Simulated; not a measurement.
How far is this FePt from the hull?

Computed with DFT PBE, scalar-relativistic, plane waves, PAW. All cells share a 420 eV cutoff and Γ-centred k meshes spaced at most about 0.3 Å⁻¹ (about 0.25 or finer for metals, 2π included). Spin is collinear.

The zero of energy is the elements' standard structures at the same level; no fitted shifts are applied.

All energies are static (0 K, no zero-point motion). Spin–orbit coupling, which can matter for Pt, is left out. Another magnetic order may lie lower.

The competitors are the elements and 4 reference phases of this chemical system (from databases or known types: Fe2Pt, Fe3Pt, FePt, FePt3), relaxed at the same level; other known phases may be missing.

The candidate was reached from: random cell.

```
Fe Pt
1.0
     4.17970    0.00000    0.00000
    -2.08985    3.61973    0.00000
     0.00000    0.00000    4.49772
Fe Pt
2 2
Direct
  0.00000 0.00000 0.25000
  0.00000 0.00000 0.75000
  0.33333 0.66667 0.75000
  0.66667 0.33333 0.25000
```

Problem. Is it stable, and against what?

Solution. Not the lowest form: another structure of the same formula lies lower. Its formation energy is 0.627 eV/atom. The lowest competing phase at this composition is this:

```tsv
phase	space group	source	share of atoms	ΔE_f (eV/atom)
FePt	P4/mmm (No. 123)	COD	1.0000	-0.229
```

The candidate lies 0.86 eV/atom above this phase. The candidate matches no cell in the subsets of the Crystallography Open Database and the Materials Project at hand. A phase this far over the hull is unlikely to be made. It carries parallel moments up to 2.8 μB.
